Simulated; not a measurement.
# One compound in many structure types

Relaxing one composition in several structure types shows which are competitive, which pressure would favour, and how volume and gap change with structure.

PtGe2, Al2Cu type, I4/mcm serves as the reference. The reference is the lowest phase computed, which need not be the stable form in nature.

Where the numbers come from: energy: PBE, total energy at 0 K with the change to a 700 eV cutoff added (comparable within one formula alone); volume per atom: PBE, relaxed cell; gap: PBE; bulk modulus: PBE, equation-of-state fit.

Working rules: ΔE = E − E_ref; ΔV = V − V_ref; temperature scale ΔE/k_B = 11.605 K/meV × ΔE.

```csv
crystal,E (eV/atom),V (Å³/atom),gap (eV),B₀ (GPa),ΔE (meV/atom),ΔV (Å³/atom),ΔE/k_B (K)
"PtGe2, Al2Cu type, I4/mcm, reference",−7037.838,17.51,0.00,115,0.0,0.00,0
"PtGe2, C49 type, Cmcm",−7037.725,17.58,0.00,–,113.0,0.07,1300
"PtGe2, C54 type, Fddd",−7037.669,17.52,0.00,103,169.0,0.01,2000
"PtGe2, MoSi2 or CaC2 type",−7037.643,17.59,0.00,106,195.0,0.08,2300
"PtGe2, AlB2 type, P6/mmm",−7037.418,17.42,0.00,106,420,−0.09,4900
```

Model phases, started by placing the elements on a structure type or from a typed cell, with no claim that they are known: PtGe2, Al2Cu type, I4/mcm; PtGe2, C49 type, Cmcm; PtGe2, C54 type, Fddd; PtGe2, MoSi2 or CaC2 type; PtGe2, AlB2 type, P6/mmm. No gap (0.00) means none at this level, which can close a small real gap. Spin–orbit coupling is left out unless named.

For PtGe2, MoSi2 or CaC2 type, step by step:

- ΔE = 1000 × (−7037.643 − (−7037.838)) = 195.0 meV/atom
- ΔV = 17.59 − 17.51 = 0.08 Å³/atom
- ΔE/k_B: 11.605 × 195.0 = 2300 K

In order of ΔE, lowest first: PtGe2, Al2Cu type, I4/mcm (0.0 ± 5.0), PtGe2, C49 type, Cmcm (113.0 ± 5.0), PtGe2, C54 type, Fddd (169.0 ± 5.0), PtGe2, MoSi2 or CaC2 type (195.0 ± 5.0), PtGe2, AlB2 type, P6/mmm (420 ± 5.0). The ± follows from allowances picked for this note (energy 0.004 eV/atom, 3 meV/atom on the figure itself), carried to first order and added in quadrature, each row's own inputs moving alone; ≈ joins neighbours closer than their two ± added in quadrature.

Only the AlB2 type is denser than the reference at zero pressure, by a mere 0.09 Å³/atom, so moderate pressure does little to offset its 420 meV/atom.

Vibrational free energy is left out, and phases that were not computed could lie lower. Rows are a sample of the computed phases of this formula. Limits of the draw: a spread of over 30 meV/atom, none over 0.9 eV/atom above the reference, within 8 meV/atom of the lowest or within 3 meV/atom of a neighbour. As a rule kept out of such tables: 4f compounds, open-shell compounds run without a Hubbard term, cells found unstable in the tests at hand, cells close to a higher symmetry, and runs set to a pressure or over 12 % in volume from the crystal's fullest run. A dash marks a value that is not given here.
